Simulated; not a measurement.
Data:

MgTe:
```cif
data_Mg2Te2
_chemical_formula_sum 'Mg2 Te2'
_space_group_name_H-M_alt 'P 1'
_space_group_IT_number 1
_cell_length_a 4.56105
_cell_length_b 4.56105
_cell_length_c 7.41131
_cell_angle_alpha 90.000
_cell_angle_beta 90.000
_cell_angle_gamma 120.000
loop_
_space_group_symop_operation_xyz
  'x, y, z'
loop_
_atom_site_label
_atom_site_type_symbol
_atom_site_fract_x
_atom_site_fract_y
_atom_site_fract_z
_atom_site_occupancy
Mg1 Mg 0.66667 0.33333 0.00101 1
Mg2 Mg 0.33333 0.66667 0.50101 1
Te1 Te 0.66667 0.33333 0.62419 1
Te2 Te 0.33333 0.66667 0.12419 1
```

This is the PBEsol-relaxed structure.

Question: All from the unnamed program at the PBEsol level (PAW), unless another level is named. Predict the electronic dielectric constant ε∞ (DFPT).

Answer: 5.55 (xx = yy), 5.69 (zz).

Question: Give the Bader charges.

Answer: Mg +1.54, Te -1.54 e.

Question: And the Born charges (a third of the trace)?

Answer: Mg +1.92, Te -1.92 e.

Space group P6_3mc (wurtzite). The PBEsol relaxation kept the symmetry of its start. Spin–orbit coupling is left out wherever it is not named.

Potentials: the later of the program's two PAW sets.
